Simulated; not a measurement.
## Is this Co3Si4Ru stable against decomposition?

All numbers below come from DFT PBE, scalar-relativistic, plane waves, PAW. Settings: cutoff 420 eV, Γ-centred meshes spaced at most about 0.3 Å⁻¹, and about 0.25 Å⁻¹ or finer for metals (2π included), Gaussian smearing. Spin is collinear in cells that carry moments; the others ran without spin or lost their moments.

Energies over the elements count from the elements' standard structures at the same level, with no fitted energy shifts.

These are static total energies at zero pressure. Another magnetic order may lie lower.

The competitors are the elements and 13 reference phases of this chemical system (from databases or known types, among them Co2Si, Co3Ru, Co3Si, Co4Ru, CoRu, CoSi, CoSi2, CoSi3), relaxed at the same level; other known phases may be missing.

The candidate was reached from: Ru/Co ordered on a cell of SiRu.

Space group P4/mmm (No. 123). a = 5.559 Å, b = 5.559 Å, c = 2.929 Å, α = 90.00°, β = 90.00°, γ = 90.00°
| atom | site | symmetry | x | y | z |
| --- | --- | --- | --- | --- | --- |
| Si | 4k | m.2m | 0.2592 | 0.2592 | 0.5000 |
| Ru | 1a | 4/mmm | 0.0000 | 0.0000 | 0.0000 |
| Co | 2f | mmm. | 0.0000 | 0.5000 | 0.0000 |
| Co | 1c | 4/mmm | 0.5000 | 0.5000 | 0.0000 |

Q: Into what would it decompose?

A: Its formation energy is -0.426 eV/atom. The lowest competing mixture at this composition is this:

| phase | space group | source | share of atoms | ΔE_f (eV/atom) |
| --- | --- | --- | --- | --- |
| CoSi | P2_13 (No. 198) | Materials Project | 0.7500 | -0.606 |
| SiRu | P2_13 (No. 198) | Materials Project | 0.2500 | -0.633 |

The mixture lies at -0.613 eV/atom, and the candidate lies 187 meV/atom above it (186 meV/atom from unrounded values). The candidate matches no cell in the subsets of the Crystallography Open Database and the Materials Project at hand. It is metastable at best. Whether it is a true minimum wasn't tested by phonons. It carries parallel moments up to 0.4 μB.
